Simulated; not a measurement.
In DFT-PBEsol with PAW potentials, InP in the hexagonal phase (P6_3mc; In on 2b, P on 2b, In on 2a, P on 2a) relaxes to a = 4.153 Å, c = 13.597 Å. In on 2b has 4 nearest neighbours from 2.55 Å (tetrahedral); P on 2b has 4 nearest neighbours from 2.54 Å (tetrahedral); In on 2a has 4 nearest neighbours from 2.54 Å (tetrahedral); P on 2a has 4 nearest neighbours from 2.54 Å (tetrahedral). Its formation energy from the elements is -0.21 eV/atom, with no fitted shifts.

It is gapped at this level: 0.60 eV (direct). The valence maximum lies at Γ and the conduction minimum at Γ. The screened hybrid HSE06 puts the gap at 1.48 eV. Gap from PBEsol with spin–orbit coupling: 0.57 eV. The electron mass is 0.049 mₑ (isotropic).

An equation-of-state fit gives a bulk modulus of 66.6 GPa. The relaxed-ion elastic constants in GPa are C11 = 113, C12 = 49.0, C13 = 37.3, C33 = 127, C44 = 27.2. The elastic constants imply a Debye temperature near 293 K. Perturbation theory gives ε∞ = 11.2 (xx = yy), 11.2 (zz). Born charges are In +2.47 to +2.48, P -2.48 to -2.47 e.

The start of the workflow was typed in or built on a structure type; the Crystallography Open Database copy checked does not list it. It is not the phase usual at ambient conditions (space group No. 216). The PBEsol relaxation kept the symmetry of its start; whether a distortion lowers the energy is not shown. The references are the lowest solids computed at this level, not always the standard phases. Spin–orbit coupling is left out wherever it is not named.

Potentials: the earlier of the program's two PAW sets. The files were generated under PBE; for other functionals the program regenerates the frozen cores, and for LDA and PBEsol the local potential too.
